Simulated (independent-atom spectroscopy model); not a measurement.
X-ray reflectivity of ZrN / Al₂O₃

Model calculation of the specular X-ray reflectivity by Parratt recursion with Névot-Croce roughness and Henke factors; no beam divergence or background; θ is the grazing angle of incidence, not 2θ. Photon energy 8047.8 eV; layers from the top.

```
layer  density (g/cm³)  thickness (nm)  roughness of its top (nm)
  ZrN             6.85            16.5                       0.43
Al₂O₃             3.95       substrate                       0.88
```

(θ (°), log₁₀ R): (0.100, -0.01), (0.150, -0.02), (0.200, -0.03), (0.250, -0.04), (0.300, -0.08), (0.350, -0.21), (0.400, -0.68), (0.450, -1.60), (0.500, -1.42), (0.550, -1.53), (0.600, -1.99), (0.650, -2.44), (0.700, -2.29), (0.750, -2.26), (0.800, -2.47), (0.850, -2.87), (0.900, -3.04), (0.950, -2.92), (1.000, -2.92), (1.050, -3.11), (1.100, -3.40), (1.150, -3.53), (1.200, -3.46), (1.250, -3.46), (1.300, -3.61), (1.350, -3.83), (1.400, -3.95), (1.450, -3.94), (1.500, -3.95), (1.550, -4.05), (1.600, -4.21), (1.650, -4.33), (1.700, -4.36), (1.750, -4.39), (1.800, -4.47), (1.850, -4.59), (1.900, -4.70), (1.950, -4.76), (2.000, -4.80), (2.050, -4.87)

The reflectivity stays below one half from 0.4° on. Away from its ends the grid shows 4 minima deeper than 0.02 in log₁₀ R, and log₁₀ R is -4.9 at 2.05°.
